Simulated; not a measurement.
An ordered 4-atom cell of BaCaSe₂ on the rocksalt lattice (R-3m), relaxed with r2SCAN, was run in a plane-wave code under altered settings. All numbers are computed, without spin polarisation but where a row says otherwise.

```xyz
4
Lattice="2.2208 1.2822 7.2963 -2.2208 1.2822 7.2963 0.0000 -2.5643 7.2963" Properties=species:S:1:pos:R:3 pbc="T T T"
Ca    2.2208    1.2822    7.2963
Ba    0.0000    0.0000   10.9445
Se    0.0000    0.0000    5.6648
Se    0.0000    0.0000   16.2242
```

The base run's other keys:
```yaml
kpoints:
  mp_grid: { grid: [4, 4, 4] }
hamiltonian:
  xc: hse06
scf:
  occupations: { method: fixed }
  n_extra_bands: 5
```

It takes 16 iterations with 2437 plane waves at 420 eV and 13 k points, and leaves a mean stress of -0.06 GPa. The gap over this mesh is 2.732 eV.

Outcomes, with energy and stress as changes against the base:
```csv
setting,outcome,ΔF (meV/atom),Δ mean stress (GPa),gap on the mesh (eV),iterations
"PBE hybrid, exx coeff 0.35, omega 0.3 1/Å",converged,–,-0.1,2.815,20
"PBE hybrid, exx coeff 0.4, omega 0.3 1/Å",converged,–,-0.2,2.953,21
scf.occupations: gaussian 1.5,cut off,–,–,–,17
```
A dash marks a value that wasn't obtained or can't be compared. «Cut off» means the job's short time limit, which needn't be the setting's fault. Stress is positive in compression.

- PBE hybrid, exx coeff 0.35, omega 0.3 1/Å. That is 35 % exact exchange, screened with ω = 0.3 1/Å, against HSE06's 25 % screened at 0.208 1/Å. The mean stress moves by -0.1 GPa and the gap on the mesh by +0.083 eV (to 2.815). Totals of different functionals aren't comparable.
- PBE hybrid, exx coeff 0.4, omega 0.3 1/Å. That is 40 % exact exchange, screened with ω = 0.3 1/Å, against HSE06's 25 % screened at 0.208 1/Å. The mean stress moves by -0.2 GPa and the gap on the mesh by +0.221 eV (to 2.953). Totals of different functionals aren't comparable.
- scf.occupations: gaussian 1.5. It was cut off at its time limit, after 17 iterations (the base needs 16).

The runs are scalar-relativistic, without spin-orbit coupling.

The program warns that its thresholds are loose for a hybrid's stress.

Run times: 4 timed runs behind this (inputs of 4 atoms; 1 unconverged or failed) lasted 34 s to 2.4 min of wall time each, on 4 threads (processor not recorded). Among them: HSE06 single point, 34 s. Launch command: `dft run input.yaml --threads 4 --pin off --max-ram 3686MiB --backend cpu --events-out ev --progress --plain --runs-dir out`. The program was a development build.
